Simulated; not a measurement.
# Formation energy of AcS (CsCl-type structure)

Level of theory: DFT, r²SCAN, scalar-relativistic, no spin polarisation; plane waves to 600 eV with PAW datasets, Γ-centred 10×10×10 mesh, 0.05 eV Gaussian smearing; PAW files: the program's generated set soft_2.

This is a trial structure made by placing the elements on a prototype's sites, so it needn't be the stable form.

The structure is cubic, space group Pm-3m (No. 221). The conventional cell has a = 3.718 Å, b = 3.718 Å, c = 3.718 Å, α = 90.00°, β = 90.00°, γ = 90.00°. Ac (site symmetry m-3m) is surrounded by 8 S at 3.22 Å. S (site symmetry m-3m) has 8 Ac at 3.22 Å as nearest neighbours. (Shells end 15 % past the nearest neighbour.)

The elements were computed in their standard states with the same datasets, cutoff and functional (metals past bismuth relaxed, though not below 94.5 % of their measured volumes, the rest of the way estimated from pressure and bulk modulus). Absolute energies hang on the potentials; compare differences alone.

Energy of the relaxed cell (2 atoms, smearing extrapolated to zero): -16952.439 eV. Elements, in eV/atom: Ac -16042.717, S -905.817.

Problem. What is the formation energy?

Solution. [-16952.439 − (1 × -16042.717 + 1 × -905.817)] / 2 = -1.95 eV/atom, or -188 kJ per mole of atoms.

The value is for 0 K, without zero-point energy. Uncorrected semilocal values for oxides, chalcogenides and halides often miss by tenths of an eV an atom. A negative value shows stability against the elements alone, not against other compounds or structures.

With 27 valence electrons in the calculation's cell and no magnetic order, the bands, two electrons each, can't all be full or empty: band theory demands a metal. A formal count (Ac³⁺, S²⁻) leaves 1 electron a formula unit beyond the anions' closed shells. It goes into the bands above the anion p states, which fits the metal found.

These numbers lack spin–orbit coupling. Spin polarisation wasn't tried.

Time and hardware: 6 of the runs behind this (r2SCAN single point; inputs of 2 atoms) needed 6.4 to 29 s of wall time each (median 7.8 s), on 2 threads (processor not recorded). The program was a development build.
